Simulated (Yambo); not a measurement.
Quantum ESPRESSO input (LDA, PseudoDojo standard norm-conserving files, scalar-relativistic) whose wavefunctions are converted with p2y:

```
&CONTROL
  calculation = 'nscf'
  pseudo_dir = './pseudo'
  outdir = './out'
/
&SYSTEM
  ibrav = 0
  nat = 8
  ntyp = 2
  ecutwfc = 74.0
  ecutrho = 296.0
  occupations = 'fixed'
  force_symmorphic = .true.
  nbnd = 144
/
&ELECTRONS
  conv_thr = 8e-09
  diago_full_acc = .true.
  diago_thr_init = 1e-08
/
ATOMIC_SPECIES
H 1.0080 H.upf
Al 26.9815 Al.upf
CELL_PARAMETERS angstrom
  2.203700138000   1.272306868000   3.903530000000
 -2.203700138000   1.272306868000   3.903530000000
  0.000000000000  -2.544613735000   3.903530000000
ATOMIC_POSITIONS crystal
H   0.382620000000   0.750000000000   0.117380000000
H   0.617380000000   0.250000000000   0.882620000000
H   0.117380000000   0.382620000000   0.750000000000
H   0.882620000000   0.617380000000   0.250000000000
H   0.750000000000   0.117380000000   0.382620000000
H   0.250000000000   0.882620000000   0.617380000000
Al   0.500000000000   0.500000000000   0.500000000000
Al   0.000000000000   0.000000000000   0.000000000000
K_POINTS automatic
2 2 2 0 0 0
```

Yambo's initialisation report on symmetry, reciprocal space, the k grid and the gaps on this mesh:

```
  [02.02] Symmetries
  ==================

  Inversion symmetry    : yes
  Spatial inversion     : yes
  Inversion index       :   4
  K-space Time-reversal : no
  Magnetic symmetries   : no
  Group table correct   : yes
  Symmetries units      :  [cc]

  [02.03] Reciprocal space
  ========================

  nG shells         :  2712
  nG charge         :   38171
  nG WFs            :   5586
  nC WFs            :   4785
  G-vecs. in first 80 shells:  [ Number ]
     1    3    9   15   21   27   33   35   47
    53   59   65   71   77   89  101  113  119
   121  133  139  145  157  169  175  187  193
   199  211  223  235  247  259  271  277  283
    295   297   309   321   327   333   339   351   363
    369   381   393   399   405   417   429   441   453
    465   477   489   495   507   513   519   543   549
    561   563   575   587   593   617   629   635   641
    653   665   671   677   689   695   707   713
  ...
  Shell energy in first 80 shells:  [ mHa ]
    0.00000      362.758      419.714      540.633      1024.31      1138.22      1387.07      1451.03      1500.98
    1557.94      1678.86      2162.53      2354.42      2525.29      2589.25      2696.16      2817.08      2959.02
    3264.82      3300.75      3414.67      3492.65      3663.51      3777.42      4097.24      4403.04      4410.05
    4552.89      4630.87      4865.70      4915.65      4972.60      5093.52      5235.46      5256.49      5548.27
    5577.20      5804.13      5939.96      6003.92      6110.82      6231.74      6394.71      6679.49      6686.50
    6715.42      6907.31      6942.35      7078.18      7191.20      7249.05      7369.97      7511.91      7532.93
    7817.71      7853.64      7967.55      8045.53      8216.40      8279.47      8329.42      8330.31      8650.13
    8962.94      9068.95      9183.76      9218.79      9417.69      9418.59      9467.64      9525.49      9646.41
    9788.35      9809.38      10101.2      10130.1      10207.2      10244.0      10357.0      10492.8
  ...

  [02.04] K-grid lattice
  ======================

  Compatible Grid is   : 3D
  Base K vectors       :  K_min[ 1 ]  K_min[ 2 ]  K_min[ 3 ]
  K_min[ 1 ] : -0.500000 -0.500000 -0.500000 [rlu]
  K_min[ 2 ] : -0.27756E-16 -0.27756E-16 -0.50000     [rlu]
  K_min[ 3 ] : -0.50000      0.21293E-10 -0.51582E-10 [rlu]
  Grid dimensions      :  2  2  2
  K lattice UC volume  :  0.069968 [a.u.]

  IBZ K-points                                      :   4
  BZ  K-points                                      :   8

  K/Q-points units:
  rlu = crystal or reduced units; cc = cartesian coordinates; iku = interal k-units

  K [1]          [rlu]:  0.000000  0.000000  0.000000
         WF components:   4785
  K [2]          [rlu]: -0.27756E-16 -0.27756E-16 -0.50000
         WF components:   4766
  K [3]          [rlu]: -0.55511E-16 -0.50000     -0.50000
         WF components:   4768
  K [4]          [rlu]: -0.500000 -0.500000 -0.500000
         WF components:   4784

  [02.05] Energies & Occupations
  ==============================

  [X] === General ===
  [X] Electronic Temperature                        :  0.000000  0.000000 [eV K]
  [X] Bosonic    Temperature                        :  0.000000  0.000000 [eV K]
  [X] Finite Temperature mode                       : no
  [X] El. density                                   :  0.18274E+24 [cm-3]
  [X] Fermi Level                                   :  1.126669 [eV]

  [X] === Gaps and Widths ===
  [X] Conduction Band Min                           :  2.192841 [eV]
  [X] Valence Band Max                              :  0.000000 [eV]
  [X] Filled Bands                                  :   6
  [X] Empty Bands                                   :    7  144
  [X] Direct Gap                                    :  2.192841 [eV]
  [X] Direct Gap localized at k                     :  1
  [X] Indirect Gap                                  :  2.192841 [eV]
  [X] Indirect Gap between kpts                     :  1  1
  [X] Last valence band width                       :  1.325887 [eV]
  [X] 1st conduction band width                     :  3.253666 [eV]
```
The gaps are LDA values on this mesh alone; only operations without fractional translations are kept.

Geometry of the Materials Project entry, not relaxed at this level.
